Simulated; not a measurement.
The relaxed structure here is a generated cell of SiC: the first start was made by a random draw of sites in a space group, and the end was not matched to a known phase here, so it may be hypothetical. Known forms of SiC include space group No. 186, 216.

The end point of a relaxation of SiC. Space group P-6m2 (No. 187). All values below come from PBE (plane waves to 420 eV, PAW, scalar-relativistic).

```cif
data_C4Si4
_chemical_formula_sum 'C4 Si4'
_space_group_name_H-M_alt 'P 1'
_space_group_IT_number 1
_cell_length_a 4.40403
_cell_length_b 4.40403
_cell_length_c 5.99772
_cell_angle_alpha 90.000
_cell_angle_beta 90.000
_cell_angle_gamma 120.000
loop_
_space_group_symop_operation_xyz
  'x, y, z'
loop_
_atom_site_label
_atom_site_type_symbol
_atom_site_fract_x
_atom_site_fract_y
_atom_site_fract_z
_atom_site_occupancy
C1 C 0.55686 0.77843 0.00000 1
C2 C 0.22157 0.77843 0.00000 1
C3 C 0.22157 0.44314 0.00000 1
C4 C 0.66667 0.33333 0.50000 1
Si1 Si 0.33333 0.66667 0.50000 1
Si2 Si 0.66667 0.33333 0.81069 1
Si3 Si 0.66667 0.33333 0.18931 1
Si4 Si 0.00000 0.00000 0.50000 1
```

Volume per atom: 12.59 Å³
Band gap: zero (metallic)
Density of states at the Fermi level: about 0.46 states/eV/atom (0.05 eV Fermi–Dirac broadening, 12×12×8 k-mesh)
Shortest distances: C–C 1.48 Å; C–Si 1.86 Å; Si–Si 2.27 Å
k-mesh: 12×12×8

Band energies at high-symmetry points (eV from the Fermi level; labels of this space group; no spin-orbit coupling), from −5 eV up to 2.2 eV:

| point | energies |
|---|---|
| Γ | -4.89 -4.60 -4.60 -3.08 -3.08 -2.05 -2.00 -2.00 -1.16 0.40 0.72 0.72 2.07 2.07 |
| M | -2.13 -1.97 -1.37 -0.80 -0.63 0.56 0.71 1.55 1.68 |
| K | -3.79 -3.30 -3.14 -2.75 -1.39 -1.09 -0.86 -0.30 0.28 0.68 |
| A | -4.54 -4.54 -3.20 -3.20 -2.68 -2.68 -2.07 -2.06 0.28 0.60 2.14 2.14 |
| L | -4.79 -2.54 -2.51 -1.48 -0.64 -0.56 0.56 0.97 1.24 1.33 1.66 2.09 |
| H | -4.86 -4.45 -3.05 -2.74 -2.66 -1.51 -1.11 -1.07 -0.50 -0.34 -0.24 0.40 |

The run was done without spin polarisation, so magnetic states were not tested.

The run could not lose the symmetry of its start: the end is stationary, and may be a saddle point rather than a minimum.
